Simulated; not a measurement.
Al2O3 (corundum, R-3c) under volume change, PBEsol (plane waves, PAW), shape and atoms relaxed at each volume.

```json
[
 {"V (Å³/atom)": "7.789", "E − E(relaxed) (meV/atom)": "61.2", "P (GPa)": "27.52", "gap on the k-mesh (eV)": "7.20"},
 {"V (Å³/atom)": "8.045", "E − E(relaxed) (meV/atom)": "25.8", "P (GPa)": "16.93", "gap on the k-mesh (eV)": "6.79"},
 {"V (Å³/atom)": "8.302", "E − E(relaxed) (meV/atom)": "6.1", "P (GPa)": "7.83", "gap on the k-mesh (eV)": "6.40"},
 {"V (Å³/atom)": "8.559", "E − E(relaxed) (meV/atom)": "0.0", "P (GPa)": "0.00", "gap on the k-mesh (eV)": "6.04"},
 {"V (Å³/atom)": "8.816", "E − E(relaxed) (meV/atom)": "[?]", "P (GPa)": "[?]", "gap on the k-mesh (eV)": "[?]"},
 {"V (Å³/atom)": "9.072", "E − E(relaxed) (meV/atom)": "21.1", "P (GPa)": "-12.55", "gap on the k-mesh (eV)": "5.35"},
 {"V (Å³/atom)": "9.329", "E − E(relaxed) (meV/atom)": "[?]", "P (GPa)": "[?]", "gap on the k-mesh (eV)": "[?]"}
]
```

Task: Some entries are withheld; supply them.

Result: 
- 9.329, E − E(relaxed) (meV/atom): 45.3
- 9.329, P (GPa): -17.54
- 9.329, gap on the k-mesh (eV): 5.01
- 8.816, E − E(relaxed) (meV/atom): 5.5
- 8.816, P (GPa): -6.74
- 8.816, gap on the k-mesh (eV): 5.69

Task: What does a third-order Birch–Murnaghan fit give for V₀, B₀ and B′?

Result: V₀ = 8.56 Å³/atom, B₀ = 242 GPa, B′ = 4.0.

Task: How does the gap respond to pressure near equilibrium?

Result: dE_g/d ln V ≈ -12.1 eV, so dE_g/dP = −(dE_g/d ln V)/B₀ ≈ 50 meV/GPa (for the gap sampled on this mesh).

The cell was relaxed with PBEsol under the symmetry of its start.

Potentials: the earlier of the program's two PAW sets. The files were generated under PBE; for other functionals the program regenerates the frozen cores, and for LDA and PBEsol the local potential too.
